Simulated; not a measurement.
## Is this LaF4 stable against decomposition?

Method: DFT PBE, scalar-relativistic, plane waves, PAW. Settings: cutoff 420 eV, Γ-centred meshes spaced at most about 0.3 Å⁻¹, and about 0.25 Å⁻¹ or finer for metals (2π included), Gaussian smearing. No spin polarisation.

The zero of energy is the elements' standard structures at the same level (F₂ as a molecule); no fitted shifts are applied.

All energies are static (0 K, no zero-point motion). In LaF4 Im-3m an odd number of electrons in the primitive cell allows no gap without spin; a larger cell or a magnetic state could open one. A magnetic state wasn't ruled out in cells without spin, among them LaF4 Im-3m.

The competitors are the elements and 2 reference phases of this chemical system (from databases or known types: LaF2, LaF3), relaxed at the same level; other known phases may be missing.

The candidate was reached from: SiF4 type (I-43m), changed on relaxing.

```cif
data_structure
_symmetry_space_group_name_H-M 'Im-3m'
_symmetry_Int_Tables_number 229
_cell_length_a 5.6091
_cell_length_b 5.6091
_cell_length_c 5.6091
_cell_angle_alpha 90.000
_cell_angle_beta 90.000
_cell_angle_gamma 90.000
_cell_volume 176.47
loop_
_atom_site_label
_atom_site_type_symbol
_atom_site_symmetry_multiplicity
_atom_site_Wyckoff_symbol
_atom_site_fract_x
_atom_site_fract_y
_atom_site_fract_z
_atom_site_occupancy
La1 La 2 a 0.00000 0.00000 0.00000 1
F1 F 8 c 0.25000 0.25000 0.25000 1
```

Q: Is it stable, and against what?

A: Not stable. Its formation energy is -3.129 eV/atom. The lowest competing mixture at this composition is this:

| phase | space group | source | share of atoms | ΔE_f (eV/atom) |
| --- | --- | --- | --- | --- |
| F₂ gas | - | element | 0.2000 | 0.000 |
| LaF3 | P-3c1 (No. 165) | Materials Project | 0.8000 | -4.139 |

The mixture lies at -3.311 eV/atom, and the candidate lies 182 meV/atom above it. The candidate matches no cell in the subsets of the Crystallography Open Database and the Materials Project at hand. At finite temperature the entropy of the gas favours decomposition further.
